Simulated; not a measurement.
# A decomposition energy, worked out: NaB4

All numbers below come from an electronic-structure code, DFT PBE, scalar-relativistic, plane waves, PAW. All cells share a 420 eV cutoff and Γ-centred k meshes spaced at most about 0.3 Å⁻¹ (about 0.25 or finer for metals, 2π included). No spin polarisation.

Formation energies are uncorrected and refer to the elements' standard structures at the same level.

All energies are static (0 K, no zero-point motion).

A trial structure of NaB4 (reached from: Sn4Pd type (Ccce); relaxed: space group Ccce (No. 68), a = 5.888 Å, b = 9.920 Å, c = 4.283 Å) has a formation energy of 0.336 eV/atom. It holds B–B nets (shortest 1.65 Å). At its composition the lowest mixture among the elements and 3 reference phases computed alike (others may be missing) consists of these:

| phase | source | ΔE_f (eV/atom) |
| --- | --- | --- |
| Na (solid) | element | -0.001 |
| Na3B20 (Cmmm) | Materials Project | -0.060 |

The lowest database cell of Na (-0.001) lies slightly below the reference, hence the non-zero entry.

Problem. Write the balanced decomposition and find its energy per atom, per formula unit and per mole of formula units.

Solution. Balancing Na and B gives 5 NaB4 → 2 Na + Na3B20. The left side holds 25 atoms, and the products take 2/25 (Na) and 23/25 (Na3B20) of them. The mixture therefore lies at 2/25 × (-0.001) + 23/25 × (-0.060) = -0.055 eV/atom. The reaction energy is -0.055 − (0.336) = -0.391 eV/atom. Times 5 atoms that is -1.955 eV per NaB4, and times 96.485 it is -189 kJ per mole of NaB4. Decomposition is downhill, so the trial structure is unstable against this mixture.
